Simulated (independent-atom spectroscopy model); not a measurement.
Calculated: specular X-ray reflectivity by Parratt recursion with Névot-Croce roughness and Henke factors; no beam divergence or background; θ is the grazing angle of incidence, not 2θ. Photon energy 17479.3 eV (λ = 0.7093 Å).

Q: A film of Co lies on Si (density 2.33 g/cm³, roughness 0.41 nm). What thickness, density and surface roughness give this curve?

| θ (°) | log₁₀ R |
| --- | --- |
| 0.1 | -0.02 |
| 0.15 | -0.13 |
| 0.2 | -0.49 |
| 0.25 | -1.67 |
| 0.3 | -2.35 |
| 0.35 | -2.05 |
| 0.4 | -2.55 |
| 0.45 | -4.27 |
| 0.5 | -3.34 |
| 0.55 | -3.25 |
| 0.6 | -3.70 |
| 0.65 | -4.44 |
| 0.7 | -4.22 |
| 0.75 | -4.20 |
| 0.8 | -4.50 |
| 0.85 | -4.84 |
| 0.9 | -4.90 |
| 0.95 | -4.98 |
| 1 | -5.17 |
| 1.05 | -5.38 |
| 1.1 | -5.52 |
| 1.15 | -5.65 |
| 1.2 | -5.82 |
| 1.25 | -5.98 |
| 1.3 | -6.14 |
| 1.35 | -6.29 |
| 1.4 | -6.45 |
| 1.45 | -6.62 |
| 1.5 | -6.78 |
| 1.55 | -6.94 |
| 1.6 | -7.11 |
| 1.65 | -7.27 |
| 1.7 | -7.44 |
| 1.75 | -7.61 |
| 1.8 | -7.79 |
| 1.85 | -7.96 |
| 1.9 | -8.14 |
| 1.95 | -8.32 |
| 2 | -8.50 |
| 2.05 | -8.68 |
| 2.1 | -8.87 |

A: The curve was made with thickness 9.68 nm, density 7.84 g/cm³ and roughness 0.93 nm. In a fit the fringe spacing fixes the thickness, the fringe contrast, and the critical angle where the film's is the higher one, the density, and the decay at high angle the roughness. Three successive clear minima on this grid, from 0.3° to 0.65°, give λ/(2Δsin θ) ≈ 12 nm without a refraction correction.
